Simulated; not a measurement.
Input file for the program:

Input:
```yaml
crystal:
  lattice:
    - [0.0, 2.0803170912, 2.0803170912]
    - [2.0803170912, 0.0, 2.0803170912]
    - [2.0803170912, 2.0803170912, 0.0]
  atoms:
    - { symbol: Mg, position: [0.0, 0.0, 0.0] }
    - { symbol: O, position: [0.5, 0.5, 0.5] }
kpoints:
  mp_grid: { grid: [11, 11, 11] }
basis: { xc_grid: 2 }
hamiltonian:
  xc: lda
  pseudopotentials: { paw: { folder: ./paw }, kind: paw }
scf:
  occupations: { method: gaussian, width: 0.01 }
relax:
  f_tol: 0.002
  max_steps: 60
  cell: { stress_tol: 0.03 }
output: { eigenvalues: true }
```

Output (shortened):

```
Pseudopotential: Mg, paw, valence charge 10
Pseudopotential: O, paw, valence charge 6
Functional definition: SPW92
Crystal: 2 atoms, lattice volume = 18.006 Å³
Basis set: ecut = 420 eV, 339 PW (Γ), exchange–correlation on 40×40×40 points (8 copies of the dense FFT grid, shifted against one another)
Bands: 12, of which v1, the nominal top of the filled ones, is band 8 counted from 1 (7 counted from 0)
Symmetry: 48 space group operations
Space group: Fm-3m (ITA 225), of the structure as read, at distance tolerance 2.6e-5 Å
k-points: 56 of 1331
SCF iter   1: F=—  HF=-2460.104657 eV  |F-HF|=—  |Δ(HF+E_count)|=         —  Δρ=6.81e-2  dr2=4.34e-1  ethr=3.10e-3  ⟨swp⟩=6.1  Hψ=4130  notcnv=0
preconditioner: auto → none
SCF iter   2: F=—  HF=-2460.042474 eV  |F-HF|=—  |Δ(HF+E_count)|=   6.22e-2  Δρ=2.62e-2  dr2=7.28e-2  ethr=2.71e-3  ⟨swp⟩=2.7  Hψ=1473  notcnv=0
SCF iter   3: F=—  HF=-2460.061013 eV  |F-HF|=—  |Δ(HF+E_count)|=   1.85e-2  Δρ=4.25e-3  dr2=2.03e-3  ethr=4.55e-4  ⟨swp⟩=2.9  Hψ=1138  notcnv=0
SCF iter   4: F=—  HF=-2460.062347 eV  |F-HF|=—  |Δ(HF+E_count)|=   1.33e-3  Δρ=2.85e-4  dr2=1.10e-5  ethr=1.27e-5  ⟨swp⟩=2.2  Hψ=1344  notcnv=0
SCF iter   5: F=—  HF=-2460.062346 eV  |F-HF|=—  |Δ(HF+E_count)|=   1.45e-6  Δρ=9.35e-6  dr2=6.33e-9  ethr=6.89e-8  ⟨swp⟩=1.0  Hψ=672  notcnv=0
SCF iter   6: F=-2460.062346 eV  HF=-2460.062346 eV  |F-HF|=1.00e-11  |Δ(HF+E_count)|=   2.85e-8  Δρ=1.22e-6  dr2=1.03e-10  ethr=3.96e-11  ⟨swp⟩=2.4  Hψ=2523  notcnv=0
SCF 1 converged in 6 iterations: F = -2460.062346 eV  dr2 = 1.03e-10
relax step   1: F+E_penalty+E_count = -2460.06234562 eV  Δ(F+E_penalty+E_count) = +0.000e0 eV  max|allowed force component| = 0.0 eV/Å  Δτ_max = 0.0000 Å  P = -0.007 GPa  Ω = 18.006 Å³  (6 SCF iters, dr2 threshold 1.00e-7 eV, accepted)
Crystal: 2 atoms, lattice volume = 18.006 Å³
iter 1 solved again at ethr=1.31e-7 eV; its pass at ethr=3.10e-3 eV (dr2=2.10e-5 eV) is discarded
SCF iter   1: F=—  HF=-2460.062347 eV  |F-HF|=—  |Δ(HF+E_count)|=         —  Δρ=1.24e-6  dr2=1.24e-10  ethr=1.31e-7  ⟨swp⟩=3.1  Hψ=6092  notcnv=0
preconditioner: auto → none
SCF iter   2: F=—  HF=-2460.062346 eV  |F-HF|=—  |Δ(HF+E_count)|=   1.16e-6  Δρ=7.17e-7  dr2=4.24e-11  ethr=1.00e-12  ⟨swp⟩=3.4  Hψ=1541  notcnv=0
iter 3 did not close the SCF: its close was put off for the readings that it lacked (scf_convergence_deferred on its scf_iter line)
SCF iter   3: F=-2460.062346 eV  HF=-2460.062346 eV  |F-HF|=4.09e-12  |Δ(HF+E_count)|=  4.55e-12  Δρ=2.45e-7  dr2=3.11e-12  ethr=1.00e-12  ⟨swp⟩=1.0  Hψ=672  notcnv=0
iter 4 did not close the SCF: its close was put off for the readings that it lacked (scf_convergence_deferred on its scf_iter line)
SCF iter   4: F=-2460.062346 eV  HF=-2460.062346 eV  |F-HF|=4.55e-13  |Δ(HF+E_count)|=  4.09e-12  Δρ=3.66e-8  dr2=7.51e-14  ethr=1.00e-12  ⟨swp⟩=1.0  Hψ=672  notcnv=0
iter 5 did not close the SCF: its close was put off for the readings that it lacked (scf_convergence_deferred on its scf_iter line)
SCF iter   5: F=-2460.062346 eV  HF=-2460.062346 eV  |F-HF|=0.00e0  |Δ(HF+E_count)|=    0.00e0  Δρ=9.42e-9  dr2=9.73e-15  ethr=1.00e-12  ⟨swp⟩=1.0  Hψ=672  notcnv=0
iter 6 did not close the SCF: its close was put off for the readings that it lacked (scf_convergence_deferred on its scf_iter line)
SCF iter   6: F=-2460.062346 eV  HF=-2460.062346 eV  |F-HF|=4.55e-13  |Δ(HF+E_count)|=  4.55e-13  Δρ=3.29e-9  dr2=1.32e-15  ethr=1.00e-12  ⟨swp⟩=1.0  Hψ=672  notcnv=0
SCF iter   7: F=-2460.062346 eV  HF=-2460.062346 eV  |F-HF|=9.09e-13  |Δ(HF+E_count)|=  4.55e-13  Δρ=1.04e-9  dr2=9.58e-17  ethr=1.00e-12  ⟨swp⟩=2.0  Hψ=1961  notcnv=0
SCF 2 converged in 7 iterations: F = -2460.062346 eV  dr2 = 9.58e-17
relax step   2: F+E_penalty+E_count = -2460.06234562 eV  Δ(F+E_penalty+E_count) = -3.047e-11 eV  max|allowed force component| = 0.0 eV/Å  Δτ_max = 0.0000 Å  P = -0.007 GPa  Ω = 18.006 Å³  stress off target by 6.93e-3 GPa  SCF on the basis re-selected at this …
basis re-selected at this cell: Δ(F+E_penalty+E_count) = -3.047e-11 eV, ΔP =  0.000 GPa vs the last step
the relaxation is at rest under the 48 symmetry operations that the run kept from its start: a minimum is not shown …
SCF converged after 7 iterations
Stability not checked: this state was not tested for a lower state beside it, because too few of the mixer's solves of this state at the end of the SCF gave a …
Free energy (F): -2460.062346 eV
Harris-Foulkes:  -2460.062346 eV  (|F-HF|=9.09e-13)
Internal energy: -2460.062346 eV  (E = F + TS)
E sigma→0 (E₀):  -2460.062346 eV
Fermi energy:    10.659909 eV
--- Per-component energies (eV) ---
  E_band       = -289.089008
  E_kinetic    = 243.461867
  E_local      = -1668.317010  (includes V_loc(G=0)·N_el)
  E_nonlocal   = 249.450932
  E_hartree    = 551.045086
  E_xc         = -99.496233
  E_vxc        = -128.369323  (∫ρ·V_xc dr)
  E_paw        = -431.151219  (= ΣΔE_a)
  E_vpaw       = -87.406478  (= ΣTr[D̂ρ^β])
  E_aug_tail   = 0.000831  (compensation charges beyond the density's cutoff)
  E_ewald      = -1305.304001
  E_core_change = 0.247401  (= ΣΔE_core)
  E_smearing   =  0.000000  (= −TS)
  E_closure    =  0.000000  (closes the sum)
  Σ components = -2460.062346   (vs F -2460.062346, Δ=0.00e0)
  [band-id]    e_kinetic+e_local+e_nonlocal+2·e_hartree+e_vxc+e_vpaw+e_augmentation_tail = -289.089008   (vs E_band -289.089008, Δ=-3.35e-7)
--- Forces (eV/Å), atoms counted from 1 ---
  atom   1  Mg     0.00000000     0.00000000     0.00000000
  atom   2  O      0.00000000     0.00000000     0.00000000
  max |Σ_I F_I| component: 0.0 eV/Å
--- Stress (GPa, compression-positive) ---
       -0.006935       0.000000       0.000000
        0.000000      -0.006935       0.000000
        0.000000       0.000000      -0.006935
  P = ⅓ Tr σ = -0.0069 GPa (-0.069 kbar)
--- Band table (eV; the first three rows and the last of 56) ---
  k-point 0: bands = ["-63.2034", "-30.5979", "-30.5979", "-30.5979", "-9.0478", "8.1454", "8.1454", "8.1454", "13.1744", "23.8870", "23.8870", "23.8870"]
  k-point 1: bands = ["-63.2025", "-30.6063", "-30.5987", "-30.5987", "-8.9471", "7.5853", "8.0851", "8.0851", "13.6974", "22.8057", "24.0965", "24.0965"]
  k-point 2: bands = ["-63.2001", "-30.6288", "-30.6009", "-30.6009", "-8.6652", "6.3759", "7.9275", "7.9275", "14.7524", "21.3808", "24.5699", "24.5699"]
  k-point 55: bands = ["-63.1884", "-30.6622", "-30.6582", "-30.6318", "-7.2552", "4.8945", "5.1120", "6.4262", "19.4214", "20.1365", "20.4753", "24.1729"]
--- Relaxed structure (1 steps of the walk, 1 accepted, 1 SCFs on fresh bases) ---
  F+E_penalty+E_count = -2460.06234562 eV   max|allowed force component| = 0.0 eV/Å   (the final SCF, on the basis selected at the relaxed cell)
  cell:  # Å, volume = 18.0061 Å³
    - [0.0, 2.0803170912, 2.0803170912]
    - [2.0803170912, 0.0, 2.0803170912]
    - [2.0803170912, 2.0803170912, 0.0]
  atoms:
    - { symbol: Mg, position: [0.0, 0.0, 0.0] }
    - { symbol: O, position: [0.5, 0.5, 0.5] }
```

Cost: about 1.6 core-seconds (a rough figure) on shared cores.

The cell was relaxed with LDA under the symmetry of its start.

Potentials: the earlier of the program's two PAW sets. The files were generated under PBE; for other functionals the program regenerates the frozen cores, and for LDA and PBEsol the local potential too.

The program is a plane-wave DFT code.
